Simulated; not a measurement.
CaF2:
```cif
data_Ca4F8
_chemical_formula_sum 'Ca4 F8'
_space_group_name_H-M_alt 'Pnma'
_space_group_IT_number 62
_space_group_name_Hall '-P 2ac 2n'
_cell_length_a 5.90404
_cell_length_b 3.56430
_cell_length_c 6.95259
_cell_angle_alpha 90.000
_cell_angle_beta 90.000
_cell_angle_gamma 90.000
loop_
_atom_site_label
_atom_site_type_symbol
_atom_site_symmetry_multiplicity
_atom_site_Wyckoff_symbol
_atom_site_fract_x
_atom_site_fract_y
_atom_site_fract_z
_atom_site_occupancy
Ca1 Ca 4 c 0.24949 0.75000 0.39164 1
F1 F 4 c 0.48169 0.25000 0.16272 1
F2 F 4 c 0.14205 0.75000 0.07570 1
```

Relaxed with PBEsol.

Q: Give the optical modes at the zone centre with their infrared activity from DFPT, PBEsol in a plane-wave PAW code.

A: Transverse frequencies, without the LO–TO term; a row sums one degenerate level.

```
ω (cm⁻¹)  degeneracy  IR ((D/Å)²/amu)     activity  symmetry
--------  ----------  ---------------  -----------  --------
85                 1             0.00  IR-inactive        Au
105                1             3.39           IR       B1u
124                1             5.77           IR       B3u
130                1             0.00  IR-inactive        Ag
130                1             0.00  IR-inactive       B3g
151                1             0.00  IR-inactive       B1g
196                1            20.31           IR       B2u
198                1             0.00  IR-inactive       B2g
199                1             0.00  IR-inactive        Au
213                1             0.00  IR-inactive        Ag
213                1             0.00  IR-inactive       B1g
216                1             0.00  IR-inactive        Ag
234                1             0.00  IR-inactive       B3g
234                1             2.90           IR       B1u
240                1            17.30           IR       B3u
241                1             0.00  IR-inactive        Ag
255                1            13.54           IR       B1u
263                1             0.00  IR-inactive       B2g
276                1             3.96           IR       B3u
284                1             0.00  IR-inactive       B2g
293                1             0.00  IR-inactive        Au
306                1             0.01  IR-inactive       B3u
312                1             6.99           IR       B2u
312                1             0.00  IR-inactive       B2g
337                1             0.00  IR-inactive        Ag
338                1             0.00  IR-inactive       B3g
340                1             0.00  IR-inactive        Ag
343                1             4.15           IR       B1u
345                1             0.00  IR-inactive       B1g
347                1             0.00  IR-inactive       B2g
362                1             3.88           IR       B1u
386                1             0.00  IR-inactive       B2g
417                1             0.14           IR       B3u
```

Q: How high does the top mode go among those that the LO–TO term moves?

A: 465 cm⁻¹ for q along x, 468 cm⁻¹ for q along y, 496 cm⁻¹ for q along z.

The first step of the workflow began from a Materials Project structure, measured or hypothetical; the Crystallography Open Database copy checked does not list it. It is not the phase usual at ambient conditions (space group No. 225). The cell was relaxed with PBEsol under the symmetry of its start; phonons on a q-mesh show no instability.

Potentials: the later of the program's two PAW sets.
